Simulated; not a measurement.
A distorted cell of SnS₂ (CdI2 type):

```
CELL_PARAMETERS angstrom
      7.33890     0.00000     0.00000
     -1.83473     3.17784     0.00000
      0.00000     0.00000     5.80763
ATOMIC_POSITIONS crystal
  Sn 0.98064 0.97166 0.98449
  Sn 0.50000 0.00000 0.00000
  S  0.16667 0.66667 0.25455
  S  0.66667 0.66667 0.25455
  S  0.33333 0.33333 0.74545
  S  0.83333 0.33333 0.74545
```

All values below come from PBE-D3(BJ) (plane waves to 420 eV, PAW, scalar-relativistic). k mesh 4×8×5 (Γ-centred), Fermi-Dirac smearing 0.05 eV. Energies are smeared free energies. Compression counts positive. SnS2 was relaxed with its symmetry unable to fall. The PAW data are the program's earlier set.

**Question.** Predict the force on every atom, in eV/Å.

**Answer.** 
| atom | Fx | Fy | Fz |
|---|---|---|---|
| Sn1 | 1.353 | 1.073 | 1.336 |
| Sn2 | -0.814 | -0.486 | 0.215 |
| S3 | -0.261 | -0.195 | -0.589 |
| S4 | 0.012 | 0.004 | -0.039 |
| S5 | 0.022 | 0.007 | -0.053 |
| S6 | -0.311 | -0.402 | -0.869 |

**Question.** What is the stress tensor (GPa)?

**Answer.** 
```
   0.14    -0.21    -0.04
  -0.21     0.79     0.26
  -0.04     0.26     0.31
```
The pressure, a third of the trace, is 0.41 GPa.

**Question.** In it atom 1 sits (-0.090, -0.090, -0.090) Å away from its relaxed site. What is its energy relative to the relaxed cell?

**Answer.** 169 meV/cell.

(A displaced cell: forces are minus the slopes of the energy, force constants its curvatures, and phonons follow from these.)
